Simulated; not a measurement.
How the vibrations of InAs change with volume

Computed with an electronic-structure code, DFT LDA, scalar-relativistic, plane waves, PAW. Cutoff 420 eV, 12×12×12 k-points (Γ-centred), Fermi-Dirac smearing of 0.15 eV. No spin polarisation. Phonons by linear response, acoustic sum rule imposed.

The cell, relaxed at this level:
```
In As
1.0
     0.00000    3.01330    3.01330
     3.01330    0.00000    3.01330
     3.01330    3.01330    0.00000
In As
1 1
Cartesian
  0.0000 0.0000 0.0000
  4.5200 4.5200 4.5200
```

Without a gap, frequencies depend on the k mesh and the smearing, soft modes most.

Cells at 0.98 and 1.02 times the equilibrium volume were relaxed in shape and atoms as far as symmetry leaves them free; γ = −d ln ν / d ln V, modes matched by rank.

Question: Give the optical frequencies at Γ (cm⁻¹) at the three volumes and the mode Grüneisen parameters.

Answer:
```csv
0.98 V,V,1.02 V,γ,degeneracy
221,215,209,1.35,3
```

Question: What pressures hold the two strained cells, and what bulk modulus follows?

Answer: 1.27 GPa at 0.98 V and -1.13 GPa at 1.02 V, so B = −dP/d ln V ≈ 60 GPa.

The bands only touch here, so at this level the crystal is a zero-gap semiconductor or semimetal, not an ordinary metal; spin–orbit coupling, left out, can open or move such a gap.

Wall times, where recorded: LDA single point (2 runs, 2 atoms), 4.2 to 5.6 s each on one thread of Intel Xeon Platinum 8375C (Ice Lake); LDA phonon run (3 runs), 37 to 38 s each on one thread of Intel Xeon Platinum 8375C (Ice Lake); LDA cell relaxation (2 atoms), 42 s on one thread of AMD EPYC (Zen 3). Each time covers all that its run computed. The hosts were shared with other jobs. The program was a development build.
